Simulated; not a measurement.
A run. Input:

Input:
```yaml
crystal:
  lattice:
    - [3.8712645609, 0.0, 0.0]
    - [-1.9356322804, 3.3526134545, 0.0]
    - [0.0, 0.0, 7.1476085296]
  atoms:
    - { symbol: Ga, position: [0.0, 0.0, 0.0] }
    - { symbol: Ga, position: [0.0, 0.0, 0.5] }
    - { symbol: Sb, position: [0.3333333333, 0.6666666667, 0.25] }
    - { symbol: Sb, position: [0.6666666667, 0.3333333333, 0.75] }
kpoints:
  mp_grid: { grid: [9, 9, 4] }
  band_path:
    path:
      - [[0.0, 0.0, 0.0], [0.5, 0.0, 0.0], [0.3333333333, 0.3333333333, 0.0], [0.0, 0.0, 0.0], [0.0, 0.0, 0.5], [0.5, 0.0, 0.5], [0.3333333333, 0.3333333333, 0.5], [0.0, 0.0, 0.5]]  # Γ-M-K-Γ-A-L-H-A
      - [[0.5, 0.0, 0.5], [0.5, 0.0, 0.0]]  # L-M
      - [[0.3333333333, 0.3333333333, 0.5], [0.3333333333, 0.3333333333, 0.0]]  # H-K
    npoints: 8
basis: { xc_grid: 2 }
hamiltonian:
  xc: pbesol
  pseudopotentials: { paw: { folder: ./paw }, kind: paw_fr }
magnetization: { noncollinear: true, spin_orbit: true }
scf:
  n_extra_bands: 12
  convergence: { dr2_threshold: 0.0000000001 }
  occupations: { method: gaussian, width: 0.05 }
output: { eigenvalues: true }
```

Output (shortened):

```
Pseudopotentials: kind: paw_fr
Pseudopotential: Ga, paw, valence charge 13
Pseudopotential: Sb, paw, valence charge 15
Functional definition: PBEsol
non-collinear run that drives no moment, with spin-orbit …
Crystal: 4 atoms, lattice volume = 92.768 Å³
Basis set: ecut = 420 eV, 1835 PW (Γ), exchange–correlation on 54×54×96 points (8 copies of the dense FFT grid, shifted against one another)
Bands: 68, of which v1, the nominal top of the filled ones, is band 56 counted from 1 (55 counted from 0)
Symmetry: 24 space group operations + 24 with time reversal
k-points: 36 of 324
Projection manifold: j_resolved (fully-relativistic pseudo-atomic orbitals)
PAW frozen core: Ga, regenerated for the run's functional, and the local potential with it
PAW frozen core: Sb, regenerated for the run's functional, and the local potential with it
Initial density: superposition of atomic densities (chi_scale 0.1, normalization cell, long waves kept (reshape's long-wave potential 0.00 eV rms))
Initial wavefunctions: pseudopotential atomic-orbital guess
Eigensolver: davidson
Functional: x = pbesol(κ = 0.804, μ = 0.12345679012345678), c = pbesol(β = 0.046)
SCF iter   1: F=—  HF=-20307.548920 eV  |F-HF|=—  |Δ(HF+E_count)|=         —  Δρ=2.44e-2  dr2=4.30e-1  dr2_m=0.00e0 (ungated)  ethr=3.10e-3  |M|=0.00e0 ∫|m|=0.00e0 μB  |m|>n=0.0e0 m-floor=0.0e0 τ_xc=0.0e0  β_m=0.30  ⟨swp⟩=6.8  Hψ=6248  notcnv=0  defer=16
all-band conjugate gradients solve this SCF's bands
preconditioner: auto → Kerker (q_TF=auto, 2.508 Å⁻¹)
spin=Noncollinear: Kerker preconditioning applied to the charge; magnetization (m_x, m_y, m_z) channels mix plain (no charge-response kernel on spin).
SCF iter   2: F=—  HF=-20307.492570 eV  |F-HF|=—  |Δ(HF+E_count)|=   5.63e-2  Δρ=1.85e-2  dr2=2.57e-1  dr2_m=0.00e0 (ungated)  ethr=7.68e-4  |M|=0.00e0 ∫|m|=0.00e0 μB  |m|>n=0.0e0 m-floor=0.0e0 τ_xc=0.0e0  β_m=0.65  ⟨swp⟩=2.0  Hψ=1549  notcnv=0  defer=204
preconditioner: auto → Resta (q_TF=auto, 2.508 Å⁻¹)
spin=Noncollinear: Resta preconditioning applied to the charge; magnetization (m_x, m_y, m_z) channels mix plain (no charge-response kernel on spin).
SCF iter   3: F=—  HF=-20307.421104 eV  |F-HF|=—  |Δ(HF+E_count)|=   7.15e-2  Δρ=1.92e-3  dr2=3.88e-3  dr2_m=0.00e0 (ungated)  ethr=4.59e-4  |M|=0.00e0 ∫|m|=0.00e0 μB  |m|>n=0.0e0 m-floor=0.0e0 τ_xc=0.0e0  β_m=0.77  ⟨swp⟩=3.2  Hψ=2517  notcnv=0  defer=220
SCF iter   4: F=—  HF=-20307.420993 eV  |F-HF|=—  |Δ(HF+E_count)|=   1.12e-4  Δρ=5.35e-4  dr2=3.73e-4  dr2_m=0.00e0 (ungated)  ethr=6.94e-6  |M|=0.00e0 ∫|m|=0.00e0 μB  |m|>n=0.0e0 m-floor=0.0e0 τ_xc=0.0e0  β_m=0.88  ⟨swp⟩=2.0  Hψ=2105  notcnv=0  defer=220
SCF iter   5: F=—  HF=-20307.421057 eV  |F-HF|=—  |Δ(HF+E_count)|=   6.39e-5  Δρ=5.61e-4  dr2=2.03e-4  dr2_m=0.00e0 (ungated)  ethr=6.67e-7  |M|=0.00e0 ∫|m|=0.00e0 μB  |m|>n=0.0e0 m-floor=0.0e0 τ_xc=0.0e0  β_m=0.74  ⟨swp⟩=2.0  Hψ=2114  notcnv=0  defer=220
SCF iter   6: F=—  HF=-20307.420900 eV  |F-HF|=—  |Δ(HF+E_count)|=   1.57e-4  Δρ=9.79e-5  dr2=8.18e-6  dr2_m=0.00e0 (ungated)  ethr=3.62e-7  |M|=0.00e0 ∫|m|=0.00e0 μB  |m|>n=0.0e0 m-floor=0.0e0 τ_xc=0.0e0  β_m=0.71  ⟨swp⟩=2.0  Hψ=1753  notcnv=0  defer=220
SCF iter   7: F=—  HF=-20307.420901 eV  |F-HF|=—  |Δ(HF+E_count)|=   1.38e-6  Δρ=3.57e-5  dr2=9.14e-7  dr2_m=0.00e0 (ungated)  ethr=1.46e-8  |M|=0.00e0 ∫|m|=0.00e0 μB  |m|>n=0.0e0 m-floor=0.0e0 τ_xc=0.0e0  β_m=0.85  ⟨swp⟩=2.0  Hψ=2113  notcnv=0  defer=220
SCF iter   8: F=—  HF=-20307.420901 eV  |F-HF|=—  |Δ(HF+E_count)|=   8.91e-7  Δρ=7.59e-6  dr2=5.12e-8  dr2_m=0.00e0 (ungated)  ethr=1.63e-9  |M|=0.00e0 ∫|m|=0.00e0 μB  |m|>n=0.0e0 m-floor=0.0e0 τ_xc=0.0e0  β_m=0.93  ⟨swp⟩=2.0  Hψ=1826  notcnv=0  defer=220
SCF iter  10: F=-20307.420901 eV  HF=-20307.420901 eV  |F-HF|=7.28e-12  |Δ(HF+E_count)|=  4.91e-10  Δρ=1.68e-7  dr2=2.61e-11  dr2_m=0.00e0 (ungated)  ethr=1.00e-12  |M|=0.00e0 ∫|m|=0.00e0 μB  |m|>n=0.0e0 m-floor=0.0e0 τ_xc=0.0e0  ⟨swp⟩=8.9  Hψ=4897  notcnv=0
SCF 1 converged in 10 iterations: F = -20307.420901 eV  dr2 = 2.61e-11
NSCF: frozen V_eff on 75 k-points
SCF converged after 10 iterations
Magnetization: |M| = 0.0000 μB,  M = (+0.0000, +0.0000, +0.0000) μB
Absolute magnetization: 0.0000 μB (∫|m|)
  site 0: m = (+0.0000, +0.0000, +0.0000) μB, |m| = 0.0000 μB  (R = 1.18 Å)
  site 1: m = (+0.0000, +0.0000, +0.0000) μB, |m| = 0.0000 μB  (R = 1.18 Å)
  site 2: m = (+0.0000, +0.0000, +0.0000) μB, |m| = 0.0000 μB  (R = 1.18 Å)
  site 3: m = (+0.0000, +0.0000, +0.0000) μB, |m| = 0.0000 μB  (R = 1.18 Å)
Free energy (F): -20307.420901 eV
Harris-Foulkes:  -20307.420901 eV  (|F-HF|=7.28e-12)
Internal energy: -20307.417632 eV  (E = F + TS)
E sigma→0 (E₀):  -20307.419266 eV
Entropy (-TS):   -0.003269 eV (-0.817 meV/atom)
Fermi energy:    10.382286 eV
--- Per-component energies (eV) ---
  E_band       = -368.009500
  E_kinetic    = 550.593149
  E_local      = -5630.583982  (includes V_loc(G=0)·N_el)
  E_nonlocal   = 594.647548
  E_hartree    = 2963.808104
  E_xc         = -323.454758
  E_vxc        = -295.289725  (∫ρ·V_xc dr)
  E_paw        = -12837.722733  (= ΣΔE_a)
  E_vpaw       = -1514.992573  (= ΣTr[D̂ρ^β])
  E_aug_tail   = -0.000054  (compensation charges beyond the density's cutoff)
  E_ewald      = -5627.106489
  E_core_change = 2.401584  (= ΣΔE_core)
  E_smearing   = -0.003269  (= −TS)
  E_closure    = 0.000000  (closes the sum)
  Σ components = -20307.420901   (vs F -20307.420901, Δ=0.00e0)
  [band-id]    e_kinetic+e_local+e_nonlocal+2·e_hartree+e_vxc+e_vpaw+e_augmentation_tail = -368.009429   (vs E_band -368.009500, Δ=7.11e-5)
--- Band table (eV; the first three rows and the last of 36) ---
  k-point 0: bands = ["-19.1072", "-19.1072", "-19.1064", "-19.1064", "-19.0916", "-19.0916", "-19.0876", "-19.0876", "-17.8688", "-17.8688", "-17.8687", "-17.8687", "-17.8560", "-17.8560", "-17.8518", "-17.8518", "-17.8484", "-17.8484", "-17.8438", "-17.8438", "-4.7100", "-4.7100", "-4.7096", "-4.7096", "-4.7022", "-4.7022", "-4.7010", "-4.7010", "-4.2619", "-4.2619", "-4.2591", "-4.2591", "-4.2543", "-4.2543", "-4.2357", "-4.2357", "-4.2345", "-4.2345", "-4.2253", "-4.2253", "-1.7650", "-1.7650", "0.2539", "0.2539", "2.4433", "2.4433", "9.3538", "9.3538", "9.9096", "9.9096", "10.8169", "10.8169", "11.1956", "11.1956", "11.2904", "11.2904", "11.8687", "11.8687", "13.9169", "13.9169", "14.4229", "14.4229", "14.5834", "14.5834", "15.0801", "15.0801", "15.3251", "15.3251"]
  k-point 1: bands = ["-19.1071", "-19.1071", "-19.1065", "-19.1065", "-19.0910", "-19.0910", "-19.0882", "-19.0882", "-17.8688", "-17.8688", "-17.8687", "-17.8687", "-17.8554", "-17.8554", "-17.8524", "-17.8524", "-17.8477", "-17.8477", "-17.8445", "-17.8445", "-4.7086", "-4.7086", "-4.7079", "-4.7079", "-4.7026", "-4.7026", "-4.7023", "-4.7023", "-4.2598", "-4.2598", "-4.2581", "-4.2581", "-4.2514", "-4.2514", "-4.2375", "-4.2375", "-4.2359", "-4.2359", "-4.2283", "-4.2283", "-1.5933", "-1.5933", "-0.3149", "-0.3149", "3.3639", "3.3639", "7.3398", "7.3398", "10.7887", "10.7887", "11.2164", "11.2164", "11.2965", "11.2965", "11.7150", "11.7150", "11.7813", "11.7813", "13.6450", "13.6450", "14.3658", "14.3658", "14.5283", "14.5283", "14.8247", "14.8247", "15.0818", "15.0818"]
  k-point 2: bands = ["-19.1068", "-19.1068", "-19.1068", "-19.1068", "-19.0896", "-19.0896", "-19.0896", "-19.0896", "-17.8688", "-17.8688", "-17.8688", "-17.8688", "-17.8539", "-17.8539", "-17.8539", "-17.8539", "-17.8461", "-17.8461", "-17.8461", "-17.8461", "-4.7054", "-4.7054", "-4.7054", "-4.7054", "-4.7046", "-4.7046", "-4.7046", "-4.7046", "-4.2573", "-4.2573", "-4.2573", "-4.2573", "-4.2446", "-4.2446", "-4.2446", "-4.2446", "-4.2339", "-4.2339", "-4.2339", "-4.2339", "-1.0877", "-1.0877", "-1.0877", "-1.0877", "5.1756", "5.1756", "5.1756", "5.1756", "11.0172", "11.0172", "11.0172", "11.0172", "11.5440", "11.5440", "11.5440", "11.5440", "12.9199", "12.9199", "12.9199", "12.9199", "14.4647", "14.4647", "14.4647", "14.4647", "14.6576", "14.6576", "14.6576", "14.6576"]
  k-point 35: bands = ["-19.1018", "-19.1018", "-19.1003", "-19.1003", "-19.0891", "-19.0891", "-19.0887", "-19.0887", "-17.8603", "-17.8603", "-17.8578", "-17.8578", "-17.8569", "-17.8569", "-17.8565", "-17.8565", "-17.8417", "-17.8417", "-17.8416", "-17.8416", "-4.7207", "-4.7207", "-4.7120", "-4.7120", "-4.7114", "-4.7114", "-4.7013", "-4.7013", "-4.2726", "-4.2726", "-4.2659", "-4.2659", "-4.2622", "-4.2622", "-4.2508", "-4.2508", "-4.2249", "-4.2249", "-4.2221", "-4.2221", "1.6622", "1.6622", "1.6692", "1.6692", "3.8151", "3.8151", "3.9216", "3.9216", "5.9305", "5.9305", "6.0618", "6.0618", "9.7431", "9.7431", "9.8616", "9.8616", "9.9256", "9.9256", "10.0743", "10.0743", "11.9974", "11.9974", "12.0580", "12.0580", "17.5810", "17.5810", "17.9467", "17.9467"]
  band table: 68 of 68 bands, residual norms ≤ 1.0e-3 eV
```

Cost: very roughly 2.2 core-minutes on shared cores.

Space group P6_3/mmc (NiAs type). The start of the workflow was typed in or built on a structure type; neither database checked (COD, Materials Project) lists it. It is not the phase usual at ambient conditions (space group No. 216). The PBEsol relaxation kept the symmetry of its start; of distortions, only those at the zone centre were tested.

Potentials: the earlier of the program's two PAW sets. The files were generated under PBE; for other functionals the program regenerates the frozen cores, and for LDA and PBEsol the local potential too.

The program is a plane-wave DFT code.
